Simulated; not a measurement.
GeSe (GeS type, space group Pnma)

```yaml
crystal:
  lattice:
    - [10.96653, 0.00000, 0.00000]
    - [0.00000, 3.79805, 0.00000]
    - [0.00000, 0.00000, 4.54632]
  atoms:
    - { symbol: Ge, position: [0.12446, 0.25000, 0.11589] }
    - { symbol: Ge, position: [0.37554, 0.75000, 0.61589] }
    - { symbol: Ge, position: [0.87554, 0.75000, 0.88411] }
    - { symbol: Ge, position: [0.62446, 0.25000, 0.38411] }
    - { symbol: Se, position: [0.85174, 0.25000, 0.51083] }
    - { symbol: Se, position: [0.64826, 0.75000, 0.01083] }
    - { symbol: Se, position: [0.14826, 0.75000, 0.48917] }
    - { symbol: Se, position: [0.35174, 0.25000, 0.98917] }
```

This relaxed cell (volume V₀) is scaled evenly in all directions, its shape held. The atoms relax within the cell's symmetry.

Method: r2SCAN+rVV10 (plane waves to 500 eV, PAW, scalar-relativistic). k mesh 3×9×7 (Γ-centred), Fermi-Dirac smearing 0.05 eV. E stands for the smeared free energy. Compression counts positive. With the shape held, the modulus is that of even scaling; a crystal free to change shape is softer. GeSe was relaxed with its symmetry unable to fall. ΔE is measured from the relaxed starting cell.

```json
[
 {"V (Å³/atom)": "22.250", "ΔE (meV/atom)": "withheld"},
 {"V (Å³/atom)": "22.605", "ΔE (meV/atom)": "5.3"},
 {"V (Å³/atom)": "22.960", "ΔE (meV/atom)": "2.3"},
 {"V (Å³/atom)": "23.315", "ΔE (meV/atom)": "0.6"},
 {"V (Å³/atom)": "23.670", "ΔE (meV/atom)": "0.0"},
 {"V (Å³/atom)": "24.025", "ΔE (meV/atom)": "0.5"},
 {"V (Å³/atom)": "24.380", "ΔE (meV/atom)": "2.0"},
 {"V (Å³/atom)": "24.735", "ΔE (meV/atom)": "4.4"},
 {"V (Å³/atom)": "25.090", "ΔE (meV/atom)": "7.6"}
]
```

Question: Fit a third-order Birch-Murnaghan form (E₀, V₀, B₀, B₀′ free) to the given rows and predict ΔE at V = 22.250.

Answer: Least squares on the 8 given rows: ΔE = E₀ + (9V₀B₀/16)·y²·[2 + (B₀′ − 4)y], y = (V₀/V)^(2/3) − 1, with V₀ = 23.676 Å³/atom, B₀ = 32.10 GPa (160.2 GPa = 1 eV/Å³; the term in eV is multiplied by 1000), B₀′ = 4.57, E₀ = 0.01 meV/atom; root-mean-square residual 0.01 meV/atom. At 22.250 the fit gives 9.7 meV/atom; the calculation gives 9.8 meV/atom, so the extrapolation is off by -0.1 (-1.0 %). For the pressure the fit gives 2.30 GPa against the computed 2.37 GPa.

(Under strain, the slope of the energy per volume gives the stress and its curvature an elastic modulus.)
